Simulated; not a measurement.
Input:

Si$_{2}$W:
```
CELL_PARAMETERS angstrom
      4.57659     0.00000     0.00000
     -2.28829     3.96344     0.00000
      0.00000     0.00000     6.60374
ATOMIC_POSITIONS crystal
  Si 0.83619 0.67238 0.50000
  Si 0.16381 0.83619 0.83333
  Si 0.32762 0.16381 0.16667
  Si 0.16381 0.32762 0.50000
  Si 0.83619 0.16381 0.83333
  Si 0.67238 0.83619 0.16667
  W  0.00000 0.50000 0.16667
  W  0.50000 0.00000 0.50000
  W  0.50000 0.50000 0.83333
```

This is the PBEsol-relaxed structure.

**Question.** All from the unnamed program at the PBEsol level (PAW), unless another level is named. Give the electronic character.

**Answer.** no gap, with almost no states at the Fermi level (zero-gap or semimetallic).

**Question.** Next, the formation energy from the elements (no fitted shifts)?

**Answer.** -0.38 eV/atom.

**Question.** Give the gap with spin–orbit coupling.

**Answer.** none (metallic).

Space group P6_222. The first step of the workflow began from a Materials Project structure, measured or hypothetical; the Crystallography Open Database copy checked does not list it. It is not the phase usual at ambient conditions (space group No. 139). The PBEsol relaxation kept the symmetry of its start; of distortions, only those at the zone centre were tested. The run is not spin-polarised. The references are the lowest solids computed at this level, not always the standard phases. Spin–orbit coupling is left out wherever it is not named.

Potentials: the earlier of the program's two PAW sets. The files were generated under PBE; for other functionals the program regenerates the frozen cores, and for LDA and PBEsol the local potential too.
